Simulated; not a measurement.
Phonons of LiTaO$_{3}$ (LiNbO3 type, space group R3c) at Γ.

LiTaO₃ (LiNbO3 type, space group R3c)

```yaml
crystal:
  lattice:
    - [2.59549, 1.49851, 4.63811]
    - [-2.59549, 1.49851, 4.63811]
    - [0.00000, -2.99701, 4.63811]
  atoms:
    - { symbol: Li, position: [0.70591, 0.70591, 0.70591] }
    - { symbol: Li, position: [0.20591, 0.20591, 0.20591] }
    - { symbol: Ta, position: [0.98792, 0.98792, 0.98792] }
    - { symbol: Ta, position: [0.48792, 0.48792, 0.48792] }
    - { symbol: O, position: [0.62570, 0.86899, 0.26119] }
    - { symbol: O, position: [0.86899, 0.26119, 0.62570] }
    - { symbol: O, position: [0.26119, 0.62570, 0.86899] }
    - { symbol: O, position: [0.76119, 0.36899, 0.12570] }
    - { symbol: O, position: [0.36899, 0.12570, 0.76119] }
    - { symbol: O, position: [0.12570, 0.76119, 0.36899] }
```

These are PBE (plane waves to 420 eV, PAW, scalar-relativistic) values and carry that method's errors. DFPT wavenumbers on a 6×6×6 k mesh, in cm⁻¹; i marks imaginary ones, q is in fractions of the reciprocal vectors of the cell shown, and the three acoustic modes at Γ are left out. The non-analytic (LO-TO) term is not included, so polar modes at Γ have their transverse values. LiTaO3 is run without spin polarisation. LiTaO3 was relaxed with its symmetry unable to fall. Spin-orbit coupling is left out, though Ta is heavy. The PAW data are the program's earlier set.

| q | wavenumbers (cm⁻¹) |
|---|---|
| Γ | 134 (×2), 170, 192 (×2), 198, 238, 241 (×2), 270, 298 (×2), 335 (×2), 346, 349 (×2), 370, 440, 441 (×2), 561 (×2), 574, 639 (×2), 885 |

The structure shows no imaginary mode at these points (lowest 134 cm⁻¹ at Γ); other wave vectors were not tested.

Highest mode: 885 cm⁻¹ at Γ.
